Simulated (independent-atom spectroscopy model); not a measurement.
Simulated: angle-resolved photoelectron peak ratio of a uniform film on a substrate, with effective attenuation lengths from TPP-2M inelastic mean free paths (nominal band gaps) corrected for elastic scattering by the single-scattering albedo, Dirac-Hartree-Slater cross sections, magic-angle geometry in the dipole approximation. Angles are from the surface normal. Film CdTe (5.24 g/cm³) on InP (4.81 g/cm³), photon energy 1486.7 eV, peaks Te 3d5/2 (film) and In 3d5/2 (substrate).

Attenuation lengths: 1.61 nm for the film peak in the film, 1.79 nm for the substrate peak in the film and 1.98 nm in the substrate.

Q: The model is R = R∞·[1 − exp(−d/(L_f cos θ))]/exp(−d/(L_s cos θ)), with L_f and L_s the lengths of the film and substrate peaks in the film, and R∞ = 0.7272 the ratio of the two bulk signals. How thick is the film?

```csv
emission angle (°),film/substrate ratio
0,0.361
10,0.367
20,0.389
30,0.429
40,0.498
45,0.551
50,0.622
55,0.722
```

A: d = 0.67 nm. At normal emission 1 − exp(−d/L_f) = 0.341 and exp(−d/L_s) = 0.687, which gives R ≈ 0.361.
